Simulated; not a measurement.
Data:

Tl₂InGaF₆:
```cif
data_F6GaInTl2
_chemical_formula_sum 'Tl2 In1 Ga1 F6'
_space_group_name_H-M_alt 'P 1'
_space_group_IT_number 1
_cell_length_a 6.26271
_cell_length_b 6.26271
_cell_length_c 6.26271
_cell_angle_alpha 60.000
_cell_angle_beta 60.000
_cell_angle_gamma 60.000
loop_
_space_group_symop_operation_xyz
  'x, y, z'
loop_
_atom_site_label
_atom_site_type_symbol
_atom_site_fract_x
_atom_site_fract_y
_atom_site_fract_z
_atom_site_occupancy
Tl1 Tl 0.25000 0.25000 0.25000 1
Tl2 Tl 0.75000 0.75000 0.75000 1
In1 In 0.00000 0.00000 0.00000 1
Ga1 Ga 0.50000 0.50000 0.50000 1
F1 F 0.28625 0.71375 0.71375 1
F2 F 0.71375 0.28625 0.28625 1
F3 F 0.71375 0.28625 0.71375 1
F4 F 0.28625 0.71375 0.28625 1
F5 F 0.71375 0.71375 0.28625 1
F6 F 0.28625 0.28625 0.71375 1
```

This is the r²SCAN+D4-relaxed structure.

Problem. All from DFT-r²SCAN+D4 with PAW potentials, unless another level is named. Estimate the Bader charges.

Solution. Tl +0.85, In +1.04, Ga +2.18, F -0.82 e.

Space group Fm-3m. The first step of the workflow began from a Materials Project structure, measured or hypothetical; the Crystallography Open Database copy checked does not list it. Whether it is the stable phase at ambient conditions was not checked. Symmetry was held in the r²SCAN+D4 relaxation; whether a distortion lowers the energy is not shown. Scalar-relativistic: spin–orbit coupling is off unless named, which matters more the heavier the elements.

Potentials: the later of the program's two PAW sets.
